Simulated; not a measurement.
In$_{2}$Au (cubic Laves (MgCu2 type), Fd-3m) at seven volumes, PBEsol in a plane-wave PAW code, scaled uniformly. One row is withheld.

| V (Å³/atom) | P (GPa) |
|---|---|
| 21.705 | ? |
| 22.421 | 3.72 |
| 23.137 | 1.68 |
| 23.852 | 0.00 |
| 24.568 | -1.38 |
| 25.283 | -2.51 |
| 25.999 | -3.44 |

Task: Fit the shown pressures and predict the withheld one.

Result: P = (3/2)B₀(x^(7/2) − x^(5/2))[1 + (3/4)(B′ − 4)(x − 1)] with x = (V₀/V)^(2/3). Least squares on the six rows gives V₀ = 23.853 Å³/atom, B₀ = 50.7 GPa, B′ = 5.53. At V = 21.705, x = 1.0649 and P = 6.21 GPa. The run itself gave 6.21 GPa.

The cell is a constructed one: a structure type filled with these elements; neither database checked (COD, Materials Project) lists it. COD files the formula under space group No. 225, so this cell is another polymorph or a model. Whether it is the stable phase at ambient conditions was not checked. Symmetry was held in the PBEsol relaxation; whether a distortion lowers the energy is not shown. Spin–orbit coupling is left out wherever it is not named.

Potentials: the earlier of the program's two PAW sets. The files were generated under PBE; for other functionals the program regenerates the frozen cores, and for LDA and PBEsol the local potential too.
